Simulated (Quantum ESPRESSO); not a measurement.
```xyz
4
Lattice="3.5798 0.0000 0.0000 -1.7899 3.1002 0.0000 0.0000 0.0000 18.1000" Properties=species:S:1:pos:R:3 pbc="T T T"
S      0.0000     2.0668    -2.2971
S      1.7899     1.0334     2.2971
Ga     0.0000     0.0000    -1.2162
Ga     0.0000     0.0000     1.2162
```

The layer was cut from Materials Project entry mp-9889 and relaxed with PBEsol in a cell 18.1 Å high, with the Coulomb interaction truncated along z.

What does PBEsol (pw.x of Quantum ESPRESSO, ONCV potentials, with spin-orbit coupling) give for the electronic structure near the Fermi level?

The PBEsol gap is indirect, 2.50 eV, from 69 % of the way from K to Γ to Γ; the smallest direct gap is 2.61 eV. Another valence extremum on the path lies within 0.02 eV, too close to call. The valence-band maximum lies 6.20 eV below the vacuum level. 

This is a model layer cut from the bulk structure; whether it is stable on its own was not checked.
